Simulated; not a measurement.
What a change of settings does to a run on LiPt

The cell comes from COD entry 1523302, which wasn't checked; take it as a given geometry.

First run: DFT, r2SCAN, PAW with the program's default frozen-core files, scalar-relativistic.

Command: `dft run input.yaml --threads 1 --pin off --max-ram 2048MiB --backend cpu --events-out ev --progress --plain --runs-dir out` The run took about 30 s on 1 thread of a shared machine.

```yaml
crystal:
  lattice:
    - [2.728, 0.0, 0.0]
    - [-1.364, 2.3625173015, 0.0]
    - [0.0, 0.0, 4.226]
  atoms:
    - { symbol: Li, position: [0.0, 0.0, 0.5] }
    - { symbol: Pt, position: [0.6666666667, 0.3333333333, 0.0] }
kpoints:
  mp_grid: { grid: [14, 14, 8] }
scf:
  occupations: { method: fermi_dirac, width: 0.05 }
hamiltonian:
  xc: r2scan
  pseudopotentials: { kind: paw }
output:
  forces: true
  stress: true
  efg: { contact_densities: true }
relax:
  f_tol: 0.005
  max_steps: 80
  cell: {}
```

Result: converged; relaxed volume 13.585 Å³/atom; 24 SCF iterations in all.

Spin polarisation is left out, and whether a magnetic state lies lower isn't shown here.

Spin–orbit coupling is left out, though it moves levels of the heavy atoms by tenths of an eV or more.

The input is then changed:

```diff
@@ -8,5 +8,5 @@
     - { symbol: Pt, position: [0.6666666667, 0.3333333333, 0.0] }
 kpoints:
-  mp_grid: { grid: [14, 14, 8] }
+  mp_grid: { grid: [14, 14, 8], shift: [0.5, 0.5, 0.5] }
 scf:
   occupations: { method: fermi_dirac, width: 0.05 }
@@ -14,8 +14,13 @@
   xc: r2scan
   pseudopotentials: { kind: paw }
+  hubbard: { sites: [{ species: Pt, l: d, u_eff: 1.0 }], double_counting: fll }
 output:
   forces: true
   stress: true
   efg: { contact_densities: true }
+  write_density: true
+  write_potential: true
+  elf: true
+  volumetric_format: npy
 relax:
   f_tol: 0.005
```

What does the second run give?

It converged; relaxed volume 13.583 Å³/atom; 33 SCF iterations in all.
